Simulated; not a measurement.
Al2ZnTe4:
```
Al2ZnTe4
1.0
   -3.04275     3.04275     5.98719
    3.04275    -3.04275     5.98719
    3.04275     3.04275    -5.98719
Al Zn Te
2 1 4
Cartesian
  3.04275   0.00000   2.99359
  0.00000   0.00000   5.98719
  0.00000   0.00000   0.00000
 -1.43154   1.58047   4.39797
  1.58047   1.43154   7.57641
  4.47430   1.46228  -1.58922
  1.46228   1.61121   1.58922
```

Relaxed with PBE. Special points in fractions of this cell's reciprocal vectors: Γ (0.000, 0.000, 0.000); X (0.000, 0.000, 0.500); P (0.250, 0.250, 0.250); N (0.000, 0.500, 0.000); M (0.500, 0.500, -0.500); S (0.315, 0.685, -0.315); S0 (-0.315, 0.315, 0.315); R (-0.129, 0.129, 0.500); G (0.500, 0.500, -0.129).

### Question
List the band energies nearest the valence-band maximum at these points for PBE (plane waves, PAW).

### Answer
In eV from the valence-band maximum; about four levels below and three above (degenerate sets whole), none deeper than 8.9 eV; points with the same levels are listed once.

| k | below | above |
|---|---|---|
| Γ | -1.70 -1.70 -0.05 0.00 0.00 | 1.65 2.23 2.49 |
| X | -0.97 -0.49 -0.46 -0.23 | 1.68 2.29 3.02 |
| P | -0.94 -0.88 -0.49 -0.38 | 2.41 2.54 2.58 |
| N | -1.58 -1.15 -0.98 -0.42 | 3.06 3.17 3.33 |
| M | -1.31 -1.31 -0.73 -0.73 | 1.78 2.11 2.21 2.21 |
| S | -1.50 -1.30 -0.66 -0.40 | 2.32 3.04 3.15 |
| R | -1.03 -0.67 -0.56 -0.45 | 1.99 2.57 3.44 |

Space group I-4. The workflow started from a Materials Project entry (that database holds measured and hypothetical structures alike); the Crystallography Open Database files this formula in space group No. 82, but the cells were not matched. Its standing as an ambient phase is unchecked. The PBE relaxation kept the symmetry of its start; whether a distortion lowers the energy is not shown. Scalar-relativistic: spin–orbit coupling is off unless named, which matters more the heavier the elements.

Potentials: the later of the program's two PAW sets.
